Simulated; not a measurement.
Input:

TiPbO3:
```xyz
5
Lattice="3.8427 0.0000 0.0000 0.0000 3.8427 0.0000 0.0000 0.0000 4.4855" Properties=species:S:1:pos:R:3 pbc="T T T"
Ti     1.9214     1.9214     2.6549
Pb     0.0000     0.0000     0.6297
O      0.0000     1.9214     2.1931
O      1.9214     0.0000     2.1931
O      1.9214     1.9214     4.3960
```

This is the r²SCAN-relaxed structure. Cartesian axes are those of the cell as given.

All from the unnamed program at the r²SCAN level (PAW), unless another level is named. Give the piezoelectric stress constants (proper, relaxed ions, C/m²).

e15 = e24 = 3.09, e31 = e32 = 1.54, e33 = 2.61.

And the elastic constants (relaxed ions, GPa)?

C11 = 219, C12 = 100, C13 = 65.0, C33 = 45.5, C44 = 51.4, C66 = 103.

Next, the zero-point energy?

57.7 meV/atom.

Space group P4mm. Its axis ratio c/a = 1.17 departs by over 6 % from that of the usual cell of this phase: another minimum, or an error of the functional. The cell was relaxed with r²SCAN under the symmetry of its start; phonons on a q-mesh show no instability. The run is not spin-polarised. Spin–orbit coupling is left out wherever it is not named.

Potentials: the earlier of the program's two PAW sets.
